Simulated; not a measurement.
SrHfO$_{3}$ (cubic perovskite, Pm-3m) at seven volumes, the unnamed program at the LDA level (PAW), scaled uniformly. One row is withheld.

| V (Å³/atom) | P (GPa) |
|---|---|
| 12.254 | 21.32 |
| 12.658 | 13.04 |
| 13.062 | 6.00 |
| 13.466 | -0.01 |
| 13.870 | -5.12 |
| 14.274 | -9.48 |
| 14.678 | ? |

### Question
Fit the shown pressures and predict the withheld one.

### Answer
P = (3/2)B₀(x^(7/2) − x^(5/2))[1 + (3/4)(B′ − 4)(x − 1)] with x = (V₀/V)^(2/3). Least squares on the six rows gives V₀ = 13.466 Å³/atom, B₀ = 184 GPa, B′ = 4.31. At V = 14.678, x = 0.9442 and P = -13.18 GPa. The run itself gave -13.19 GPa.

The workflow started from a Materials Project entry (that database holds measured and hypothetical structures alike); the Crystallography Open Database files this formula in space group No. 221, but the cells were not matched. Whether it is the stable phase at ambient conditions was not checked. Symmetry was held in the LDA relaxation. At this level the phase is dynamically unstable (imaginary phonons). No spin polarisation was allowed. Spin–orbit coupling is left out wherever it is not named.

Potentials: the later of the program's two PAW sets.
